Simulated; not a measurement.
**Screening candidate structures of Ca2Si3Ag**

These are results of DFT PBE, scalar-relativistic, plane waves, PAW, not measurements. The screen uses 420 eV, coarse Γ-centred meshes (up to 0.6 Å⁻¹ on the start cell), Gaussian smearing of 0.2 eV, tolerances of 0.08 eV/Å and 0.8 GPa and 16 steps at most, with the symmetry of each start kept. No spin polarisation. Energies are free energies per atom, good to about 0.1 eV/atom between metallic cells, end volumes are rough, and groups of ends are read at 0.1 Å.

The candidates are structure types from databases with the species swapped and random cells on Wyckoff sites, with guessed sizes.

| # | made from | sites | V start (Å³/atom) |
| --- | --- | --- | --- |
| 1 | random sites (P3m1) | Ca 1a, 1b; Si 1c, 1b, 1c; Ag 1a | 21.4 |
| 2 | random sites (F-43m) | Ca 16e; Si 24g; Ag 4b, 4c | 21.8 |
| 3 | random sites (Amm2) | Ca 4c; Si 4c, 2b; Ag 2b | 20.5 |
| 4 | random sites (Cmmm) | Ca 2a, 2c; Si 4i, 2b; Ag 2d | 22.3 |
| 5 | random sites (P4/mbm) | Ca 4e; Si 2c, 4g; Ag 2a | 21.2 |
| 6 | random sites (P6/mmm) | Ca 2e; Si 3g; Ag 1b | 21.3 |
| 7 | random sites (R-3m) | Ca 6c; Si 6c, 3b; Ag 3a | 18.9 |
| 8 | random sites (Cmmm) | Ca 2d, 2b; Si 4i, 2a; Ag 2c | 20.4 |
| 9 | random sites (R-3m) | Ca 6c; Si 9e; Ag 3a | 22.7 |
| 10 | random sites (I4/mmm) | Ca 4c; Si 4e, 2a; Ag 2b | 22.6 |
| 11 | Sr2AlGa3 cell (P-6m2) | Ca 2i; Si 1a, 1d, 1c; Ag 1b | 22.7 |
| 12 | random sites (Cmmm) | Ca 4j; Si 4i, 2a; Ag 2b | 18.2 |
| 13 | random sites (Fd-3m) | Ca 16d; Si 16c, 8b; Ag 8a | 20.8 |
| 14 | Ce2Ga3Cu cell (P3m1) | Ca 1b, 1b; Si 1c, 1c, 1a; Ag 1a | 19.2 |
| 15 | Li2GaCu3 cell (R-3m) | Ca 6c; Si 9d; Ag 3a | 19.9 |
| 16 | random sites (P4/mmm) | Ca 1a, 1b; Si 2g, 1c; Ag 1d | 22.7 |
| 17 | Nd2Ge3Rh cell (Pmm2) | Ca 1d, 1c; Si 1a, 1a, 1b; Ag 1b | 19.8 |
| 18 | TlAg3Te2 cell (Cmmm) | Ca 4j; Si 2c, 4i; Ag 2a | 19.8 |
| 19 | random sites (R-3m) | Ca 3a, 9d; Si 18g; Ag 6c | 20.6 |
| 20 | random sites (P4/mmm) | Ca 2g; Si 2e, 1b; Ag 1a | 22.3 |
| 21 | GdB2Ru3 cell (P6/mmm) | Ca 2c; Si 3g; Ag 1a | 18.1 |
| 22 | Eu2ZnGe3 cell (P6_3/mmc) | Ca 4e; Si 2d, 4f; Ag 2c | 19.8 |
| 23 | Tb2In3Cu cell (Pmm2) | Ca 1b, 1a; Si 1c, 1c, 1d; Ag 1d | 19.3 |

Task: Rank the ends, and say which starts fall together.

Result: The lowest end has space group Pmm2 (No. 25) and 21.8 Å³/atom; candidates 17 and 23 both fall into it. The lowest start before relaxing, candidate 17, is one of them. 2 other ends lie within 0.1 eV/atom of it, so the top isn't resolved yet.

```
 #  E start (eV/atom)  E end (eV/atom)  end group  V end (Å³/atom)       finished  same end as
23               0.25             0.00       Pmm2             21.8            yes            -
17               0.09             0.01       Pmm2             21.8            yes           23
11               0.12             0.09      P-6m2             22.0            yes            -
14               0.19             0.09      P-6m2             21.9            yes           11
22               0.18             0.10   P6_3/mmc             21.8            yes            -
15               0.17             0.16       R-3m             19.1            yes            -
18               0.64             0.26       Cmmm             22.8            yes            -
12               2.76             0.45       Cmmm             21.7  stopped early            -
 7               2.68             0.48       R-3m             22.5            yes            -
 3              14.17             0.54       Amm2             26.8  stopped early            -
 1               2.03             0.60       P3m1             26.5            yes            -
19               4.55             0.62       R-3m             22.0  stopped early            -
10               1.01             0.62     I4/mmm             27.3            yes            -
 5               1.93             0.65     P4/mbm             27.4            yes            -
21               1.90             0.66     P6/mmm             23.1            yes            -
 4               2.06             0.67       Cmmm             29.7            yes            -
 8               2.65             0.69       Cmmm             30.2            yes            4
 9               3.10             0.72       R-3m             24.5            yes            -
 6               3.01             1.04     P6/mmm             36.4            yes            -
20               2.87             1.09     P4/mmm             40.4            yes            -
13               2.33             1.32      Fd-3m             33.7            yes            -
16               2.35             1.47     P4/mmm             32.3            yes            -
 2               2.88             1.48      F-43m             52.8            yes            -
```

Energies count from the lowest end; groups are read at 0.1 Å. Cells stopped early, at the step cap or the time limit, are upper bounds. Ends are matched loosely, so a merged end can be a slightly distorted copy, and ends listed apart can be strained forms of one structure.

The runs shown took about 23 CPU minutes on Arm Neoverse V1, a shared host. Some types were kept out of the candidates beforehand, so the set may lack a known form.
